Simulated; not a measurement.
# Structure search: one SiRu3 candidate

The calculation used an electronic-structure code, DFT PBE, scalar-relativistic, plane waves, PAW. Cutoff 420 eV, Gaussian smearing, Γ-centred meshes. Cell and atoms relax first on a coarse mesh, the cell is then made exact in the group found at 0.06 to 0.08 Å, and last on a converged mesh; the steps can't lower the symmetry of their start. No spin polarisation.

A trial structure of SiRu3 was built thus: random cell by space group and Wyckoff sites (P4/mmm, No. 123). Its size is a rough estimate.

```cif
data_structure
_symmetry_space_group_name_H-M 'P 1'
_symmetry_Int_Tables_number 1
_cell_length_a 3.4973
_cell_length_b 3.4973
_cell_length_c 4.9418
_cell_angle_alpha 90.000
_cell_angle_beta 90.000
_cell_angle_gamma 90.000
_cell_volume 60.44
loop_
_atom_site_label
_atom_site_type_symbol
_atom_site_fract_x
_atom_site_fract_y
_atom_site_fract_z
_atom_site_occupancy
Si1 Si 0.50000 0.50000 0.50000 1
Ru1 Ru 0.00000 0.00000 0.25761 1
Ru2 Ru 0.00000 0.00000 0.74239 1
Ru3 Ru 0.50000 0.50000 0.00000 1
```

Formation energies are uncorrected and refer to the elements' standard structures at the same level.

Q: Describe the relaxed structure.

A: The symmetry stays P4/mmm (No. 123). The volume per atom shrinks by 12.2 %, from 15.1 to 13.3 Å³. The shortest distance goes from 2.40 Å (Ru–Ru) to 2.48 Å (Si–Ru). The ratio c/a of the conventional cell changes by a factor of 1.67. Conventional cell: a = 2.825 Å, c = 6.649 Å. Si is surrounded by 8 Ru at 2.48 Å, 4 Si at 2.83 Å and 2 Ru at 3.32 Å; Ru on a site of symmetry 4mm has 4 Si at 2.48 Å and 9 Ru at 2.73–2.93 Å; Ru on a site of symmetry 4/mmm is surrounded by 12 Ru at 2.73–2.83 Å and 2 Si at 3.32 Å.

```
Si Ru
1.0
     2.82530    0.00000    0.00000
     0.00000    2.82530    0.00000
     0.00000    0.00000    6.64914
Si Ru
1 3
Cartesian
  1.4126 1.4126 3.3246
  0.0000 0.0000 1.8591
  0.0000 0.0000 4.7901
  1.4126 1.4126 0.0000
```

Q: Give its energy and gap.

A:

| Property | Result |
| --- | --- |
| Formation energy | −0.24 eV/atom |
| Gap on the 12×12×6 mesh of the 4-atom cell | 0 eV (a metal) |

Whether it is stable depends on the other phases of the system, which aren't compared here.

The last run used Gaussian smearing of 0.10 eV. A later test with randomly moved atoms came back to the same energy, though modes that don't fit the test's cell weren't probed.

Wall-clock times with 4 atoms in the input, where recorded: PBE single point, 4.3 s; PBE cell relaxation (2 runs), 15 to 17 s each. They ran on one thread of AMD EPYC 9R45 (Zen 5). Launch command: `dft run input.yaml --threads 1 --pin off --max-ram 2560MiB --backend cpu --events-out ev --progress --plain --runs-dir out`. This isn't a like-for-like benchmark. The hosts were shared, and the program was a development build.
